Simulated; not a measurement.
Polymorphs of C, each relaxed with r²SCAN+D4 (plane waves, PAW):

A: graphite (P6_3/mmc), a = b = 2.4530 Å, c = 6.7666 Å, α = β = 90.00°, γ = 120.00°

B: polymerised fullerene, cages bonded into layers (R-3m), a = b = 9.147 Å, c = 24.599 Å, α = β = 90.00°, γ = 120.00°

C: graphyne, flat layers in a staggered ABC stacking, a model crystal (R-3m), a = b = 6.8444 Å, c = 10.0501 Å, α = β = 90.00°, γ = 120.00°

D: graphyne, flat layers stacked directly atop each other (AA), a model crystal (P6/mmm), a = b = 6.844 Å, c = 3.570 Å, α = β = 90.00°, γ = 120.00°

**Question.** Order them by energy per atom at 0 K (lowest first) at the level r²SCAN+D4.

**Answer.** A (+0 meV/atom), B (+439 meV/atom), C (+681 meV/atom), D (+694 meV/atom)

**Question.** Give each one's gap.

**Answer.** A no gap; B 0.82 eV; C no gap; D no gap.

Not the usual ambient phase: B; C; D. Unstable at this level: D. All cells were relaxed under the symmetry of their starts (and spin orders); stability against distortions was not tested throughout.

Energies hold the estimated change up to a 700 eV cutoff; steps of a few meV lie near the error of the meshes.

Potentials: the earlier of the program's two PAW sets.
